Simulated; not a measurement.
An input:

Input:
```yaml
crystal:
  lattice:
    - [3.2341161668, 0.0, 0.0]
    - [-1.6170580834, 2.8008267592, 0.0]
    - [0.0, 0.0, 42.0]
  periodic: [true, true, false]
  atoms:
    - { symbol: O, position: [0.0, 0.0, 0.5932342] }
    - { symbol: Ga, position: [0.3333333333, 0.6666666667, 0.4257236] }
    - { symbol: O, position: [0.3333333333, 0.6666666667, 0.4702896] }
    - { symbol: Zn, position: [0.6666666667, 0.3333333333, 0.569323] }
    - { symbol: O, position: [0.6666666667, 0.3333333333, 0.5227804] }
    - { symbol: Sc, position: [0.0, 0.0, 0.4965392] }
    - { symbol: O, position: [0.0, 0.0, 0.4067658] }
kpoints:
  mp_grid: { grid: [12, 12, 1] }
basis: { xc_grid: 2 }
hamiltonian:
  xc: pbe
  pseudopotentials: { kind: paw }
scf:
  occupations: { method: gaussian, width: 0.05 }
relax:
  f_tol: 0.02
  max_steps: 150
  cell: {}
output:
  eigenvalues: true
```

Task: How many symmetry operations and irreducible k-points will the run report?

Result: 6 operations, 19 of 144 k-points.

Task: With a cutoff of 420 eV, how many plane waves at Γ?

Result: 7569.

It took around 4 core-minutes (rough) on shared server cores.

Space group P3m1 (InGaZnO4 single slab-type). The layer was typed in or built on a layer type; whether it exists free-standing was not checked. The PBE relaxation kept the symmetry of its start; whether a distortion lowers the energy is not shown. No spin polarisation was allowed.

Potentials: the later of the program's two PAW sets.

The program is a plane-wave DFT code.
